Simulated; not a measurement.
HfAs₄Si₂:
```yaml
crystal:
  lattice:
    - [3.74729, 0.00000, 0.00000]
    - [-1.87364, 3.24525, 0.00000]
    - [0.00000, 0.00000, 46.00000]
  atoms:
    - { symbol: As, position: [0.33333, 0.66667, 0.39392] }
    - { symbol: Si, position: [0.66667, 0.33333, 0.41631] }
    - { symbol: As, position: [0.66667, 0.33333, 0.46639] }
    - { symbol: Hf, position: [0.00000, 0.00000, 0.50000] }
    - { symbol: As, position: [0.33333, 0.66667, 0.53361] }
    - { symbol: Si, position: [0.33333, 0.66667, 0.58369] }
    - { symbol: As, position: [0.66667, 0.33333, 0.60608] }
```
The layer is periodic in x and y and isolated along z.

Relaxed with r²SCAN+D4.

Question: All from plane-wave PAW r²SCAN+D4, unless another level is named. Give the electronic character.

Answer: metallic.

Question: Predict the gap with spin–orbit coupling.

Answer: none.

Question: Predict the work function.

Answer: 4.64 eV.

Space group P-3m1 (MA2Z4 (octahedral core, outer Z over the far inner Z)-type). The layer was typed in or built on a layer type; whether it exists free-standing was not checked. Symmetry was held in the r²SCAN+D4 relaxation; whether a distortion lowers the energy is not shown. The run is not spin-polarised. Spin–orbit coupling is left out wherever it is not named.

Potentials: the later of the program's two PAW sets.
